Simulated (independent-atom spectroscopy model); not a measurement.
Simulated survey. Each area is atoms × Dirac-Hartree-Slater cross section × dipole angular factor (unpolarised light) × TPP-2M mean free path, with flat transmission and tabulated elemental binding energies, so there are no chemical shifts. The TPP-2M gap parameter is set to 0, which shortens the paths if the solid is an insulator. At this photon energy non-dipole terms are ignored and TPP-2M is extrapolated. Listed are full shells bound by more than 14 eV, with kinetic energy above 150 eV and area above 1 % of the strongest (a doublet is listed only if both partners pass the cuts on binding and kinetic energy, and then whole if its stronger partner passes 1 %); Auger lines and the 2s levels of N, O and F are left out, and shallow levels are bands in real solids. Conditions: photon energy 5414.7 eV, 54.7° between source and analyser; density 3.555 g/cm³.

Q: Which composition gives this spectrum?

| binding energy (eV) | relative intensity |
| --- | --- |
| 37.2 | 10.1 |
| 47.2 | 8.0 |
| 66.3 | 15.2 |
| 82.3 | 10.1 |
| 88.6 | 4.9 |
| 512.1 | 50.6 |
| 519.8 | 26.7 |
| 532.0 | 92.4 |
| 626.7 | 100.0 |
| 638.7 | 38.4 |
| 649.9 | 20.4 |
| 769.1 | 63.2 |
| 1303.0 | 68.0 |

In this model the signal per atom, relative to the largest, is 0.736 for the peak at 626.7, 0.930 for the peak at 769.1, 1.00 for the peak at 1303.0, 0.227 for the peak at 532.0.

A. MgMn₂V₂O₈
B. MgMnV₄O₁₂
C. Mg₆MnVO₈
D. MgMnV₂O₆

A: D. Assignments: 37.2 V 3p, 47.2 Mn 3p, 66.3 V 3s, 82.3 Mn 3s, 88.6 Mg 2s, 512.1 V 2p3/2, 519.8 V 2p1/2, 532.0 O 1s, 626.7 V 2s, 638.7 Mn 2p3/2, 649.9 Mn 2p1/2, 769.1 Mn 2s, 1303.0 Mg 1s. Intensity over signal per atom gives V 100.0/0.736 ≈ 140, Mn 63.2/0.930 ≈ 68, Mg 68.0/1.00 ≈ 68, O 92.4/0.227 ≈ 410, in the ratio 2 : 1 : 1 : 6.
